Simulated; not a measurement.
Total density of states per atom from r²SCAN+D4 (plane waves, PAW), in 0.25 eV bins, energy from the Fermi level:

(E (eV), states/eV/atom): (-7.85, 0.72); (-7.60, 0.67); (-7.35, 1.12); (-7.10, 2.70); (-6.85, 0.31); (-6.60, 0.12); (-6.35, 0.65); (-6.10, 0.40); (-5.85, 0.68); (-5.60, 0.38); (-5.35, 0.16); (-5.10, 0.19); (-4.85, 0.26); (-4.60, 0.90); (-4.35, 0.81); (-4.10, 0.72); (-3.85, 0.50); (-3.60, 1.54); (-3.35, 0.71); (-3.10, 0.47); (-2.85, 0.16); (-2.60, 0.11); (-2.35, 0.00); (-2.10, 0.00); (-1.85, 0.02); (-1.60, 0.15); (-1.35, 0.17); (-1.10, 0.20); (-0.85, 0.23); (-0.60, 0.28); (-0.35, 0.31); (-0.10, 0.27); (0.15, 0.37); (0.40, 0.34); (0.65, 0.36); (0.90, 0.35); (1.15, 0.34); (1.40, 0.65); (1.65, 1.75); (1.90, 1.78); (2.15, 1.72); (2.40, 1.13); (2.65, 0.41); (2.90, 0.26); (3.15, 0.22); (3.40, 0.21); (3.65, 0.30); (3.90, 0.65); (4.15, 0.78)

Question: Pick the material that matches.
(A) Ti2F2N, M2XT2 MXene (hcp sites)-type layer
(B) Ti2CClF, Janus MXene-type layer
(C) C, flat triangular-type layer
(D) Ti, flat triangular-type layer

Answer: B, Ti2CClF, Janus MXene-type layer

Space group P3m1 (Janus MXene-type). The layer was typed in or built on a layer type; whether it exists free-standing was not checked. The r²SCAN+D4 relaxation kept the symmetry of its start; whether a distortion lowers the energy is not shown. No spin polarisation was allowed. Without spin polarisation and U, an open-shell compound can come out a false metal.

Potentials: the later of the program's two PAW sets.
